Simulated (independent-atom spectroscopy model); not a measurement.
X-ray reflectivity of BaTiO₃ / La₂O₃ / SiC

Model calculation of the specular X-ray reflectivity by Parratt recursion with Névot-Croce roughness and Henke factors; no beam divergence or background; θ is the grazing angle of incidence, not 2θ. Photon energy 17479.3 eV; layers from the top.

```
 layer  density (g/cm³)  thickness (nm)  roughness of its top (nm)
BaTiO₃             5.58            34.4                       0.24
 La₂O₃             6.07            5.94                       0.62
   SiC             3.21       substrate                       0.15
```

(θ (°), log₁₀ R): (0.060, -0.01), (0.070, -0.01), (0.080, -0.02), (0.090, -0.02), (0.100, -0.02), (0.110, -0.03), (0.120, -0.03), (0.130, -0.05), (0.140, -0.07), (0.150, -0.25), (0.160, -0.68), (0.170, -0.78), (0.180, -1.56), (0.190, -1.05), (0.200, -1.22), (0.210, -1.99), (0.220, -1.66), (0.230, -1.46), (0.240, -1.75), (0.250, -2.41), (0.260, -2.04), (0.270, -1.84), (0.280, -2.03), (0.290, -2.58), (0.300, -2.50), (0.310, -2.19), (0.320, -2.24), (0.330, -2.63), (0.340, -2.92), (0.350, -2.56), (0.360, -2.45), (0.370, -2.66), (0.380, -3.12), (0.390, -2.99), (0.400, -2.70), (0.410, -2.72), (0.420, -3.06), (0.430, -3.45), (0.440, -3.07), (0.450, -2.86), (0.460, -2.97), (0.470, -3.40), (0.480, -3.65), (0.490, -3.19), (0.500, -3.04), (0.510, -3.19), (0.520, -3.68), (0.530, -3.79), (0.540, -3.34), (0.550, -3.22)

The reflectivity stays below one half from 0.16° on. Away from its ends the grid shows 9 minima deeper than 0.02 in log₁₀ R, and log₁₀ R is -3.2 at 0.55°.
